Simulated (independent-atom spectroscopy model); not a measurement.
**Data sheet for BaCa₂Si₃O₉ from an independent-atom model**

Density 3.577 g/cm³ (from a DFT-relaxed cell); formula mass 446 g/mol; mass fractions Ba 30.8 %, Ca 18.0 %, Si 18.9 %, O 32.3 %.

**Photoelectron survey.** Simulated survey. Each area is atoms × Dirac-Hartree-Slater cross section × dipole angular factor (unpolarised light) × TPP-2M mean free path, with flat transmission and tabulated elemental binding energies, so there are no chemical shifts. The TPP-2M gap parameter is set to 0, which shortens the paths if the solid is an insulator. Listed are full shells bound by more than 14 eV, with kinetic energy above 150 eV and area above 1 % of the strongest (a doublet is listed only if both partners pass the cuts on binding and kinetic energy, and then whole if its stronger partner passes 1 %); Auger lines and the 2s levels of N, O and F are left out, and shallow levels are bands in real solids.

Conditions: photon energy 1253.6 eV, 60° between source and analyser.

```
binding energy (eV)  assignment  relative intensity
               14.8    Ba 5p3/2                 1.9
               17.0    Ba 5p1/2                0.96
               25.4       Ca 3p                 5.6
               30.3       Ba 5s                 1.0
               44.3       Ca 3s                 3.5
               89.9    Ba 4d5/2                17.3
               92.6    Ba 4d3/2                11.9
               99.2    Si 2p3/2                 9.1
               99.8    Si 2p1/2                 4.6
              149.7       Si 2s                13.9
              178.6    Ba 4p3/2                11.6
              192.0    Ba 4p1/2                 5.5
              253.5       Ba 4s                 4.6
              346.2    Ca 2p3/2                29.9
              349.7    Ca 2p1/2                15.3
              438.4       Ca 2s                19.2
              532.0        O 1s               100.0
              780.5    Ba 3d5/2                66.2
              795.7    Ba 3d3/2                44.3
```

**Electron mean free paths.** Calculated: TPP-2M for λ, Dirac partial waves of free atoms for elastic scattering, and the effective attenuation length L = λ(1 − 0.738 ω), ω being the single-scattering albedo. The TPP-2M gap parameter is set to 0, which shortens the paths if the solid is an insulator. Both formulas are extrapolated above 2 keV.

TPP-2M valence count per formula unit: 72; free-electron plasmon energy 21.9 eV.

```
energy (eV)  inelastic λ (nm)  elastic (nm)  transport (nm)  albedo  attenuation length (nm)
        300             0.907         0.560            2.19   0.293                    0.711
        500              1.28         0.757            4.07   0.239                     1.05
       1000              2.13          1.18            10.2   0.172                     1.86
       1460              2.86          1.53            17.5   0.140                     2.57
       2000              3.68          1.91            27.8   0.117                     3.36
       3000              5.12          2.57            51.2   0.091                     4.77
       4570              7.25          3.55            98.6   0.068                     6.88
       5000              7.81          3.80             113   0.064                     7.44
```

**Electron-excited X-ray lines.** Simulated for a thin foil from relativistic binary-encounter-Bethe cross sections with tabulated yields, Coster-Kronig feeding and branching; no absorption or detector response. Only a fixed set of main lines is modelled (Kα, Kβ; from Sc Lℓ, Lη, Lα, Lβ1-4,6,15, Lγ1-3; from Gd Mα and Mβ, which are rough), and Siegbahn partners within 80 eV are merged at their weighted mean. Lines under 0.5 % are left out.

Conditions: 200 keV beam, spectrum up to 40 keV.

```tsv
energy (keV)	assignment	relative intensity
0.525	O Kα1,2	100.0
1.740	Si Kα1,2	55.8
1.836	Si Kβ1,3	1.5
3.690	Ca Kα1,2	43.6
3.954	Ba Lℓ	0.77
4.013	Ca Kβ1,3	5.5
4.465	Ba Lα1,2	20.0
4.827	Ba Lβ1	8.9
4.897	Ba Lβ3,4	3.5
5.157	Ba Lβ2,15	3.2
5.531	Ba Lγ1	1.4
5.804	Ba Lγ2,3	0.80
31.817	Ba Kα2	1.4
32.194	Ba Kα1	2.7
36.353	Ba Kβ1,3	0.79
```
